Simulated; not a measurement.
## Computed properties of TiTe2

TiTe2:
```cif
data_Te4Ti2
_chemical_formula_sum 'Ti2 Te4'
_space_group_name_H-M_alt 'Pnnm'
_space_group_IT_number 58
_space_group_name_Hall '-P 2 2n'
_cell_length_a 6.14534
_cell_length_b 7.04491
_cell_length_c 3.73236
_cell_angle_alpha 90.000
_cell_angle_beta 90.000
_cell_angle_gamma 90.000
loop_
_atom_site_label
_atom_site_type_symbol
_atom_site_symmetry_multiplicity
_atom_site_Wyckoff_symbol
_atom_site_fract_x
_atom_site_fract_y
_atom_site_fract_z
_atom_site_occupancy
Ti1 Ti 2 a 0.00000 0.00000 0.00000 1
Te1 Te 4 g 0.22412 0.34870 0.00000 1
```

Space group Pnnm (No. 58); conventional cell a = 6.145 Å, b = 7.045 Å, c = 3.732 Å, α = β = γ = 90.00°.

Method: plane-wave PAW PBE. The cell and atoms are relaxed at this level. Other levels are named where they apply.

### Cell and energy

```json
{
  "volume_per_atom": "26.93 Å³",
  "density": "6.23 g/cm³",
  "Formation energy from the elements (no fitted shifts)": "-0.61 eV/atom"
}
```

### Electronic structure

```json
{
 "electronic_character": "metallic (no gap)",
 "Density of states at the Fermi level": "0.22 states/eV per atom (mean over ±0.08 eV)"
}
```

### Mechanics

```json
{
  "Bulk modulus (Birch–Murnaghan fit)": "45.1 GPa",
  "Pressure derivative B′": "6.3"
}
```

The cell is a constructed one: a structure type filled with these elements; neither database checked (COD, Materials Project) lists it. COD files the formula under space group No. 164, so this cell is another polymorph or a model. Whether it is the stable phase at ambient conditions was not checked. The cell was relaxed with PBE under the symmetry of its start; its stability against distortions is not shown here. The run is not spin-polarised. The references are the lowest solids computed at this level, not always the standard phases. Scalar-relativistic: spin–orbit coupling is off unless named, which matters more the heavier the elements.

Potentials: the later of the program's two PAW sets.
